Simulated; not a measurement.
The relaxed structure here is a generated cell of Ru: the first start was made by placing the elements on the sites of a structure type, and the end was not matched to a known phase here, so it may be hypothetical. Known forms of Ru include space group No. 194.

One stationary structure of Ru. Computed with r2SCAN (plane waves to 500 eV, PAW, scalar-relativistic).

```
CELL_PARAMETERS angstrom
     -1.51635     1.51635     1.51635
      1.51635    -1.51635     1.51635
      1.51635     1.51635    -1.51635
ATOMIC_POSITIONS crystal
  Ru 0.00000 0.00000 0.00000
```

Question: Find the space group and the Wyckoff positions (tolerance 0.01 Å).

Answer: Space group Im-3m (No. 229); a = b = c = 3.0327 Å, α = β = γ = 90.00°

| atom | site | symmetry | x | y | z |
|---|---|---|---|---|---|
| Ru | 2a | m-3m | 0.0000 | 0.0000 | 0.0000 |

This is the bcc (W type).

Question: Give the shortest distances between elements (the closest pairs, up to four, under 3.6 Å).

Answer: Ru–Ru 2.63 Å.

The volume per atom is 13.95 Å³, the band gap is no gap (metallic) and the density of states at the Fermi level is about 1.8 states/eV/atom (0.05 eV Fermi–Dirac broadening, 21×21×21 k-mesh).

The calculation was not spin-polarised, so it does not rule out a magnetic state.

The run could not lower the symmetry of its start; a shaken copy of this end point relaxes with r2SCAN to P6₃/mmc (No. 194), 0.65 eV/atom lower.
